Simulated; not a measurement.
NiO:
```
CELL_PARAMETERS angstrom
      1.46152     0.84381     4.72492
     -1.46152     0.84381     4.72492
      0.00000    -1.68762     4.72492
ATOMIC_POSITIONS crystal
  Ni 0.00000 0.00000 0.00000
  O  0.75000 0.75000 0.75000
  Ni 0.50000 0.50000 0.50000
  O  0.25000 0.25000 0.25000
```
The run is spin-polarised; directions of the spins, atom by atom: ↑ 0 ↓ 0.

Relaxed with PBEsol. Independent-particle spectrum: no excitons, no local fields, no scissors shift; 0.1 eV broadening; ε₁ of the summed bands alone.

### Question
Tabulate the dielectric function from PBEsol (plane waves, PAW).

### Answer


```csv
E (eV),ε₁ xx,ε₂ xx,ε₁ zz,ε₂ zz
0.0,21.16,0.00,21.16,0.00
0.5,22.98,0.00,23.20,0.00
1.0,33.90,0.97,36.86,5.48
1.5,20.12,48.65,7.78,37.57
2.0,-10.40,32.31,2.29,24.84
2.5,-10.77,13.23,-12.08,15.77
3.0,-7.38,4.30,-7.31,4.27
3.5,-2.91,0.77,-2.65,0.67
4.0,0.47,1.17,0.74,1.22
4.5,2.04,1.99,2.23,2.19
5.0,2.24,2.28,2.35,2.45
5.5,2.57,2.60,2.58,2.77
6.0,2.88,3.06,3.10,3.01
6.5,2.82,4.24,2.56,4.31
7.0,1.47,5.14,1.72,5.10
7.5,1.10,2.84,0.83,3.05
8.0,1.59,2.98,1.51,3.06
8.5,0.71,3.21,0.63,3.22
9.0,0.72,2.14,0.67,2.17
9.5,1.27,1.60,1.18,1.62
10.0,1.76,1.40,1.64,1.33
10.5,2.66,1.57,2.80,1.35
11.0,3.65,2.26,3.95,2.54
11.5,2.62,4.55,2.11,4.25
12.0,1.49,4.53,1.50,4.39
```

### Question
From ε at 1.9 eV (xx: -4.17 + 40.65i), find n, k, the normal reflectivity and the absorption coefficient.

### Answer
n = 4.28, k = 4.745, R = 66 %, α = 2kE/ħc = 910000 cm⁻¹.

With all bands, ε∞ without local fields is 21.5 (xx = yy), 21.5 (zz). DFPT, with local fields, gives 22.1 (xx = yy), 22.8 (zz).

Space group R-3m (nearly rock salt). The cell lies within 0.08 Å of space group Fm-3m (rock salt), so the lower symmetry may be a remainder of the relaxation or due to the spin order. The cell was relaxed with PBEsol under the symmetry of its start, as lowered by the spin order. The final state is antiferromagnetic, chosen from 5 collinear starts compared on coarse meshes (ties went to the first, and starts can fall back to one state), not a proven ground state. Textbook magnetic order: antiferromagnetic. No Hubbard U is applied.

Potentials: the later of the program's two PAW sets.
